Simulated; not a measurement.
A run. Input:

Input:
```yaml
crystal:
  lattice:
    - [0.0, 2.7348984683, 2.7348984683]
    - [2.7348984683, 0.0, 2.7348984683]
    - [2.7348984683, 2.7348984683, 0.0]
  atoms:
    - { symbol: Si, position: [0.25, 0.25, 0.25] }
    - { symbol: Si, position: [0.0, 0.0, 0.0] }
kpoints:
  mp_grid: { grid: [9, 9, 9] }
basis: { xc_grid: 2 }
hamiltonian:
  xc: pbe
  pseudopotentials: { paw: { folder: ./paw }, kind: paw }
scf:
  occupations: { method: gaussian, width: 0.01 }
relax:
  f_tol: 0.01
  max_steps: 60
  cell: { stress_tol: 0.008 }
output: { eigenvalues: true }
```

Output (shortened):

```
Pseudopotential: Si, paw, valence charge 4
Functional definition: PBE
Crystal: 2 atoms, lattice volume = 40.912 Å³
Basis set: ecut = 420 eV, 821 PW (Γ), exchange–correlation on 54×54×54 points (8 copies of the dense FFT grid, shifted against one another)
Bands: 8, of which v1, the nominal top of the filled ones, is band 4 counted from 1 (3 counted from 0)
Symmetry: 48 space group operations
Space group: Fd-3m (ITA 227), of the structure as read, at distance tolerance 3.4e-5 Å
k-points: 35 of 729
SCF iter   1: F=—  HF=-1271.789095 eV  |F-HF|=—  |Δ(HF+E_count)|=         —  Δρ=4.51e-2  dr2=7.53e-1  ethr=3.10e-3  ⟨swp⟩=6.5  Hψ=2698  notcnv=0
preconditioner: auto → none
SCF iter   2: F=—  HF=-1271.643313 eV  |F-HF|=—  |Δ(HF+E_count)|=   1.46e-1  Δρ=2.01e-2  dr2=1.31e-1  ethr=3.10e-3  ⟨swp⟩=2.0  Hψ=665  notcnv=0
SCF iter   3: F=—  HF=-1271.621747 eV  |F-HF|=—  |Δ(HF+E_count)|=   2.16e-2  Δρ=1.41e-3  dr2=5.24e-4  ethr=1.64e-3  ⟨swp⟩=1.9  Hψ=359  notcnv=0
SCF iter   4: F=—  HF=-1271.622094 eV  |F-HF|=—  |Δ(HF+E_count)|=   3.47e-4  Δρ=2.37e-4  dr2=1.26e-5  ethr=6.55e-6  ⟨swp⟩=2.1  Hψ=564  notcnv=0
SCF iter   5: F=—  HF=-1271.622092 eV  |F-HF|=—  |Δ(HF+E_count)|=   1.99e-6  Δρ=4.26e-5  dr2=7.29e-7  ethr=1.58e-7  ⟨swp⟩=2.4  Hψ=407  notcnv=0
SCF iter   6: F=-1271.622092 eV  HF=-1271.622092 eV  |F-HF|=6.65e-10  |Δ(HF+E_count)|=   8.37e-8  Δρ=6.67e-6  dr2=1.95e-8  ethr=1.25e-9  ⟨swp⟩=6.2  Hψ=1542  notcnv=0
SCF 1 converged in 6 iterations: F = -1271.622092 eV  dr2 = 1.95e-8
relax step   1: F+E_penalty+E_count = -1271.62209180 eV  Δ(F+E_penalty+E_count) = +0.000e0 eV  max|allowed force component| = 9.252e-18 eV/Å  Δτ_max = 0.0000 Å  P = +0.004 GPa  Ω = 40.912 Å³  (6 SCF iters, dr2 threshold 1.00e-7 eV, accepted)
Crystal: 2 atoms, lattice volume = 40.912 Å³
iter 1 solved again at ethr=1.25e-7 eV; its pass at ethr=3.10e-3 eV (dr2=9.98e-6 eV) is discarded
SCF iter   1: F=—  HF=-1271.622101 eV  |F-HF|=—  |Δ(HF+E_count)|=         —  Δρ=6.36e-6  dr2=1.80e-8  ethr=1.25e-7  ⟨swp⟩=3.1  Hψ=3688  notcnv=0
preconditioner: auto → none
SCF iter   2: F=—  HF=-1271.622092 eV  |F-HF|=—  |Δ(HF+E_count)|=   9.08e-6  Δρ=3.03e-6  dr2=3.49e-9  ethr=2.24e-10  ⟨swp⟩=2.3  Hψ=419  notcnv=0
SCF iter   3: F=—  HF=-1271.622092 eV  |F-HF|=—  |Δ(HF+E_count)|=   1.38e-9  Δρ=2.85e-7  dr2=2.27e-11  ethr=4.36e-11  ⟨swp⟩=2.7  Hψ=434  notcnv=0
SCF iter   4: F=—  HF=-1271.622092 eV  |F-HF|=—  |Δ(HF+E_count)|=  5.89e-11  Δρ=5.83e-8  dr2=1.50e-12  ethr=2.84e-13 (applied; sched 1.00e-12)  ⟨swp⟩=2.1  Hψ=404  notcnv=0
SCF iter   5: F=-1271.622092 eV  HF=-1271.622092 eV  |F-HF|=4.55e-13  |Δ(HF+E_count)|=  2.73e-12  Δρ=8.28e-9  dr2=1.63e-14  ethr=1.00e-12  ⟨swp⟩=5.0  Hψ=951  notcnv=0
SCF 2 converged in 5 iterations: F = -1271.622092 eV  dr2 = 1.63e-14
relax step   2: F+E_penalty+E_count = -1271.62209180 eV  Δ(F+E_penalty+E_count) = -2.384e-9 eV  max|allowed force component| = 1.966e-17 eV/Å  Δτ_max = 0.0000 Å  P = +0.004 GPa  Ω = 40.912 Å³  stress off target by 3.68e-3 GPa  SCF on the basis re-selected at …
basis re-selected at this cell: Δ(F+E_penalty+E_count) = -2.384e-9 eV, ΔP = +0.000 GPa vs the last step
the relaxation is at rest under the 48 symmetry operations that the run kept from its start: a minimum is not shown …
SCF converged after 5 iterations
Stability not checked: this state was not tested for a lower state beside it, because too few of the mixer's solves of this state at the end of the SCF gave a …
Free energy (F): -1271.622092 eV
Harris-Foulkes:  -1271.622092 eV  (|F-HF|=4.55e-13)
Internal energy: -1271.622092 eV  (E = F + TS)
E sigma→0 (E₀):  -1271.622092 eV
Fermi energy:    6.307907 eV
--- Per-component energies (eV) ---
  E_band       = 7.943123
  E_kinetic    = 80.641744
  E_local      = -50.280191  (includes V_loc(G=0)·N_el)
  E_nonlocal   = 45.368369
  E_hartree    = 15.187407
  E_xc         = -112.538576
  E_vxc        = -95.003753  (∫ρ·V_xc dr)
  E_paw        = -1023.102604  (= ΣΔE_a)
  E_vpaw       = -3.157936  (= ΣTr[D̂ρ^β])
  E_aug_tail   = 0.000076  (compensation charges beyond the density's cutoff)
  E_ewald      = -226.898316
  E_smearing   =  0.000000  (= −TS)
  E_closure    = 0.000000  (closes the sum)
  Σ components = -1271.622092   (vs F -1271.622092, Δ=0.00e0)
  [band-id]    e_kinetic+e_local+e_nonlocal+2·e_hartree+e_vxc+e_vpaw+e_augmentation_tail = 7.943123   (vs E_band 7.943123, Δ=-2.02e-7)
--- Forces (eV/Å), atoms counted from 1 ---
  atom   1  Si     0.00000000     0.00000000     0.00000000
  atom   2  Si     0.00000000     0.00000000     0.00000000
  max |Σ_I F_I| component: 5.55e-17 eV/Å
--- Stress (GPa, compression-positive) ---
        0.003682       0.000000       0.000000
        0.000000       0.003682       0.000000
        0.000000       0.000000       0.003682
  P = ⅓ Tr σ = 0.0037 GPa (0.037 kbar)
--- Band table (eV; the first three rows and the last of 35) ---
  k-point 0: bands = ["-5.8198", "5.9964", "5.9964", "5.9964", "8.5480", "8.5480", "8.5480", "9.1128"]
  k-point 1: bands = ["-5.6613", "4.6551", "5.7637", "5.7637", "8.4783", "8.8904", "8.8904", "10.2747"]
  k-point 2: bands = ["-5.1959", "2.6048", "5.3461", "5.3461", "8.0535", "9.4151", "9.4151", "12.2564"]
  k-point 34: bands = ["-2.1844", "-1.0433", "2.0343", "2.6635", "9.8311", "9.9451", "10.5613", "12.3007"]
--- Relaxed structure (1 steps of the walk, 1 accepted, 1 SCFs on fresh bases) ---
  F+E_penalty+E_count = -1271.62209180 eV   max|allowed force component| = 1.966e-17 eV/Å   (the final SCF, on the basis selected at the relaxed cell)
  cell:  # Å, volume = 40.9123 Å³
    - [0.0, 2.7348984683, 2.7348984683]
    - [2.7348984683, 0.0, 2.7348984683]
    - [2.7348984683, 2.7348984683, 0.0]
  atoms:
    - { symbol: Si, position: [0.25, 0.25, 0.25] }
    - { symbol: Si, position: [0.0, 0.0, 0.0] }
```

Cost: around 4 core-seconds (rough) on shared cores.

Symmetry was held in the PBE relaxation.

Potentials: the earlier of the program's two PAW sets.

The program is a plane-wave DFT code.
